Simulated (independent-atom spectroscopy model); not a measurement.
Simulated: angle-resolved photoelectron peak ratio of a uniform film on a substrate, with effective attenuation lengths from TPP-2M inelastic mean free paths (nominal band gaps) corrected for elastic scattering by the single-scattering albedo, Dirac-Hartree-Slater cross sections, magic-angle geometry in the dipole approximation. Angles are from the surface normal. Film La (5.68 g/cm³) on InP (4.81 g/cm³), photon energy 1486.7 eV, peaks La 3d5/2 (film) and In 3d5/2 (substrate).

Attenuation lengths: 1.21 nm for the film peak in the film, 1.77 nm for the substrate peak in the film and 1.98 nm in the substrate.

Problem. The model is R = R∞·[1 − exp(−d/(L_f cos θ))]/exp(−d/(L_s cos θ)), with L_f and L_s the lengths of the film and substrate peaks in the film, and R∞ = 1.595 the ratio of the two bulk signals. How thick is the film?

| emission angle (°) | film/substrate ratio |
| --- | --- |
| 0 | 83.8 |
| 10 | 89.1 |
| 20 | 108 |
| 30 | 155 |
| 40 | 282 |

Solution. d = 7.0 nm. At normal emission 1 − exp(−d/L_f) = 0.997 and exp(−d/L_s) = 0.0190, which gives R ≈ 83.8.
